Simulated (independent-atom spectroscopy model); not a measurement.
# X-ray reflectivity of GaN / GaAs

Simulated: specular X-ray reflectivity by Parratt recursion with Névot-Croce roughness and Henke factors; no beam divergence or background; θ is the grazing angle of incidence, not 2θ. Photon energy 10000 eV; layers from the top.

```csv
layer,density (g/cm³),thickness (nm),roughness of its top (nm)
GaN,5.75,32.2,0.85
GaAs,5.32,substrate,0.99
```

(θ (°), log₁₀ R): (0.070, 0.00), (0.090, -0.01), (0.110, -0.01), (0.130, -0.01), (0.150, -0.01), (0.170, -0.01), (0.190, -0.02), (0.210, -0.02), (0.230, -0.03), (0.250, -0.08), (0.270, -0.60), (0.290, -0.92), (0.310, -1.07), (0.330, -1.44), (0.350, -1.57), (0.370, -1.60), (0.390, -1.77), (0.410, -2.03), (0.430, -2.13), (0.450, -2.13), (0.470, -2.22), (0.490, -2.42), (0.510, -2.58), (0.530, -2.61), (0.550, -2.62), (0.570, -2.73), (0.590, -2.91), (0.610, -3.04), (0.630, -3.05), (0.650, -3.07), (0.670, -3.16), (0.690, -3.32), (0.710, -3.45), (0.730, -3.47), (0.750, -3.48), (0.770, -3.56), (0.790, -3.70), (0.810, -3.84), (0.830, -3.88), (0.850, -3.88), (0.870, -3.94), (0.890, -4.07), (0.910, -4.21), (0.930, -4.27), (0.950, -4.28), (0.970, -4.32), (0.990, -4.43), (1.010, -4.56), (1.030, -4.66), (1.050, -4.68)

The reflectivity stays below one half from 0.27° on. Away from its ends the grid shows no minima deeper than 0.02 in log₁₀ R, and log₁₀ R is -4.7 at 1.05°.
